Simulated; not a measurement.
**How far is this BP4 from the hull?**

Theory: DFT PBE, scalar-relativistic, plane waves, PAW. All cells share a 420 eV cutoff and Γ-centred k meshes spaced at most about 0.3 Å⁻¹ (about 0.25 or finer for metals, 2π included). No spin polarisation.

Energies over the elements count from the elements' standard structures at the same level, with no fitted energy shifts. The references include black phosphorus.

All energies are static (0 K, no zero-point motion). No dispersion correction is applied, so the spacing and binding between layers, chains or molecules are poorly described (BP4 P-3m1). In BP4 P-3m1 an odd number of electrons in the primitive cell allows no gap without spin; a larger cell or a magnetic state could open one. The reference form of P is held partly by dispersion forces, which this level lacks.

The competitors are the elements and 2 reference phases of this chemical system (from databases or known types: B6P, BP), relaxed at the same level; other known phases may be missing.

The candidate was reached from: Co4H type (P-3m1).

```yaml
crystal:
  lattice:
    - [3.18971, 0.00000, 0.00000]
    - [-1.59485, 2.76237, 0.00000]
    - [0.00000, 0.00000, 7.78289]
  atoms:
    - { symbol: B, position: [0.00000, 0.00000, 0.00000] }
    - { symbol: P, position: [0.33333, 0.66667, 0.85636] }
    - { symbol: P, position: [0.33333, 0.66667, 0.41242] }
    - { symbol: P, position: [0.66667, 0.33333, 0.14364] }
    - { symbol: P, position: [0.66667, 0.33333, 0.58758] }
```

Q: Where does it stand against these competitors?

A: Not stable. Its formation energy is 0.426 eV/atom. The lowest competing mixture at this composition is this:

```json
{"phase": "P", "space group": "-", "source": "element", "share of atoms": "0.6000", "ΔE_f (eV/atom)": "-0.0005"}
{"phase": "BP", "space group": "F-43m (No. 216)", "source": "Materials Project", "share of atoms": "0.4000", "ΔE_f (eV/atom)": "-0.429"}
```

The lowest database cell of P (-0.0005) lies slightly below the reference, hence the non-zero entry.

The mixture lies at -0.172 eV/atom, and the candidate lies 0.60 eV/atom above it. The candidate matches no cell in the subsets of the Crystallography Open Database and the Materials Project at hand. The margin is far too high for a likely synthesis. It holds P–P nets (shortest 2.29 Å).
